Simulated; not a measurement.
CdSiN$_{2}$ in space group R-3m (No. 166; Cd on 3b, Si on 3a, N on 6c) at seven volumes, plane-wave PAW LDA, shape and atoms relaxed at each. One row is withheld.

| V (Å³/atom) | P (GPa) |
|---|---|
| 9.647 | 23.11 |
| 9.965 | ? |
| 10.283 | 6.51 |
| 10.601 | 0.00 |
| 10.919 | -5.57 |
| 11.237 | -10.31 |
| 11.555 | -14.35 |

Question: Fit the shown pressures and predict the withheld one.

Answer: Third-order Birch–Murnaghan: P = (3/2)B₀(x^(7/2) − x^(5/2))[1 + (3/4)(B′ − 4)(x − 1)] with x = (V₀/V)^(2/3). Least squares on the six rows gives V₀ = 10.601 Å³/atom, B₀ = 200.2 GPa, B′ = 4.28. At V = 9.965, x = 1.0421 and P = 14.14 GPa. The run itself gave 14.14 GPa.

The start of the workflow was typed in or built on a structure type; neither database checked (COD, Materials Project) lists it. Its standing as an ambient phase is unchecked. The cell was relaxed with LDA under the symmetry of its start; whether a distortion lowers the energy is not shown. The volume moved by -46 % from the start of the relaxation.

Potentials: the earlier of the program's two PAW sets. The files were generated under PBE; for other functionals the program regenerates the frozen cores, and for LDA and PBEsol the local potential too.
